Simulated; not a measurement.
## RaTe in the NiAs-type structure: a workflow

Method: PBEsol, scalar-relativistic; no spin polarisation; PAW, 600 eV, 6×6×4 k-mesh, Gaussian smearing of 0.05 eV. The datasets are the program's generated set soft_2.

This is a trial structure: the heavier alkaline earths' oxides and chalcogenides take the rock-salt structure.

The first cell:

```yaml
crystal:
  lattice:
    - [5.79637, 0.00000, 0.00000]
    - [-2.89819, 5.01980, 0.00000]
    - [0.00000, 0.00000, 8.07872]
  atoms:
    - { symbol: Ra, position: [0.00000, 0.00000, 0.00000] }
    - { symbol: Ra, position: [0.00000, 0.00000, 0.50000] }
    - { symbol: Te, position: [0.33333, 0.66667, 0.25000] }
    - { symbol: Te, position: [0.66667, 0.33333, 0.75000] }
```

The first steps of the search for zero pressure:

```
run   level  k-mesh        kind  V (Å³/atom)  P (GPa)  gap on the mesh (eV)
  1  PBEsol   4×4×4  fixed cell        58.77     -4.0                  0.65
```

(1) At which volume does PBEsol reach zero pressure?

Answer:

(1) 45.94 Å³/atom, about 21.8 % under the start.

The steps that followed:

```
run   level  k-mesh                                   kind  V (Å³/atom)  P (GPa)  E − E(final) (meV/atom)  gap on the mesh (eV)
  2  PBEsol   4×4×4  shape and atoms relaxed, volume fixed        58.77     -4.1                        –                  1.49
  3  PBEsol   4×4×4  shape and atoms relaxed, volume fixed        57.16     -3.9                        –                  1.57
  4  PBEsol   4×4×4  shape and atoms relaxed, volume fixed        54.30     -3.3                        –                  1.72
  5  PBEsol   4×4×4  shape and atoms relaxed, volume fixed        51.59     -2.6                        –                  1.88
  6  PBEsol   4×4×4  shape and atoms relaxed, volume fixed        49.01     -1.6                        –                  1.91
  7  PBEsol   4×4×4  shape and atoms relaxed, volume fixed        46.56     -0.4                        –                  1.85
  8  PBEsol   4×4×4  shape and atoms relaxed, volume fixed        45.94      0.0                        –                  1.83
  9  PBEsol   6×6×4  shape and atoms relaxed, volume fixed        45.94      0.0                      0.0                  1.83
```

The final structure (symmetry read at 0.01 Å). Symmetry: P6_3/mmc, No. 194, hexagonal system. The conventional cell has a = 4.942 Å, b = 4.942 Å, c = 8.686 Å, α = 90.00°, β = 90.00°, γ = 120.00°. Ra (site symmetry -3m) has 6 Te at 3.59 Å as nearest neighbours. Te (site symmetry -6m2) has 6 Ra at 3.59 Å as nearest neighbours. (Shells end 15 % past the nearest neighbour.)

```json
{"atom": "Ra", "site": "2a", "symmetry": "-3m.", "x": "0.0000", "y": "0.0000", "z": "0.0000"}
{"atom": "Te", "site": "2c", "symmetry": "-6m2", "x": "0.3333", "y": "0.6667", "z": "0.2500"}
```

At the final geometry the gap, band path included, is 1.83 eV. The equation of state gives B0 = 29 GPa. Against the elements' standard states, run alike and uncorrected, the formation energy is -1.58 eV/atom. The runs in the table took roughly 11 core-minutes.

**Reading the result.**

Formal charges Ra²⁺, Te²⁻ balance and leave closed shells on every ion, so a band insulator is expected, and the gap is 1.83 eV.

Kohn–Sham gaps of semilocal functionals lie under measured ones, often by a third or more. Scalar-relativistic only: spin–orbit splittings of the heavy atoms' levels are missing.
